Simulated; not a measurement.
Rb2TlInCl6 in space group Fm-3m (No. 225; Rb on 8c, Tl on 4b, In on 4a, Cl on 24e) at seven volumes, plane-wave PAW LDA, atoms relaxed at each in a fixed cubic cell. One row is withheld.

| V (Å³/atom) | P (GPa) |
|---|---|
| 27.877 | 3.25 |
| 28.796 | ? |
| 29.715 | 0.88 |
| 30.634 | 0.00 |
| 31.553 | -0.73 |
| 32.472 | -1.32 |
| 33.391 | -1.80 |

**Question.** Fit the shown pressures and predict the withheld one.

**Answer.** P = (3/2)B₀(x^(7/2) − x^(5/2))[1 + (3/4)(B′ − 4)(x − 1)] with x = (V₀/V)^(2/3). Least squares on the six rows gives V₀ = 30.631 Å³/atom, B₀ = 26.6 GPa, B′ = 5.56. At V = 28.796, x = 1.0420 and P = 1.95 GPa. The run itself gave 1.96 GPa.

The workflow started from a Materials Project entry (that database holds measured and hypothetical structures alike); the Crystallography Open Database copy checked does not list it. Whether it is the stable phase at ambient conditions was not checked. The cell was relaxed with LDA under the symmetry of its start. At this level the phase is dynamically unstable (imaginary phonons). Scalar-relativistic: spin–orbit coupling is off unless named, which matters more the heavier the elements.

Potentials: the later of the program's two PAW sets.
